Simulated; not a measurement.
## From SbS2 to AsS2

These are results of DFT PBE, scalar-relativistic, plane waves, PAW, not measurements. All cells share a 420 eV cutoff and Γ-centred k meshes spaced at most about 0.3 Å⁻¹ (about 0.25 or finer for metals, 2π included). No spin polarisation.

Formation energies are uncorrected and refer to the elements' standard structures at the same level.

SbS2 in the cadmium chloride type (R-3m (No. 166); invented) has a = 3.750 Å, c = 18.817 Å, 25.46 Å³/atom, shortest distance 2.66 Å (Sb–S), formation energy -0.10 eV/atom, no gap on its mesh:

```yaml
crystal:
  lattice:
    - [1.87485, 1.08245, 6.27239]
    - [-1.87485, 1.08245, 6.27239]
    - [0.00000, -2.16489, 6.27239]
  atoms:
    - { symbol: Sb, position: [0.00000, 0.00000, 0.00000] }
    - { symbol: S, position: [0.74896, 0.74896, 0.74896] }
    - { symbol: S, position: [0.25104, 0.25104, 0.25104] }
```

**Question.** The element As takes the place of Sb, and the cell is relaxed in the same type. What changes?

**Answer.** AsS2 (invented) has a = 3.475 Å, c = 19.366 Å, 22.51 Å³/atom, shortest distance 2.48 Å (As–S), formation energy 0.05 eV/atom, no gap on its mesh. The volume per atom changes by -11.6 % and the formation energy by +0.14 eV/atom (from unrounded values). The covalent radius goes from 1.39 Å (Sb) to 1.19 Å (As), a change of -0.20 Å, and the nearest contact of that site goes from 2.66 Å (Sb–S) to 2.48 Å (As–S); the electronegativity goes from 2.05 to 2.18.

```cif
data_structure
_symmetry_space_group_name_H-M 'R-3m:H'
_symmetry_Int_Tables_number 166
_cell_length_a 3.4753
_cell_length_b 3.4753
_cell_length_c 19.3663
_cell_angle_alpha 90.000
_cell_angle_beta 90.000
_cell_angle_gamma 120.000
_cell_volume 202.56
loop_
_atom_site_label
_atom_site_type_symbol
_atom_site_symmetry_multiplicity
_atom_site_Wyckoff_symbol
_atom_site_fract_x
_atom_site_fract_y
_atom_site_fract_z
_atom_site_occupancy
As1 As 3 a 0.00000 0.00000 0.00000 1
S1 S 6 c 0.66667 0.33333 0.07549 1
```

No dispersion correction is applied, so the spacing and binding between layers, chains or molecules are poorly described (SbS2 R-3m, AsS2 R-3m). These runs have no spin–orbit coupling, which can matter for Sb. In SbS2 R-3m, AsS2 R-3m an odd number of electrons in the primitive cell allows no gap without spin; a larger cell or a magnetic state could open one. The reference forms of As and S are held partly by dispersion forces, which this level lacks. A cell with a positive formation energy lies above its elements.
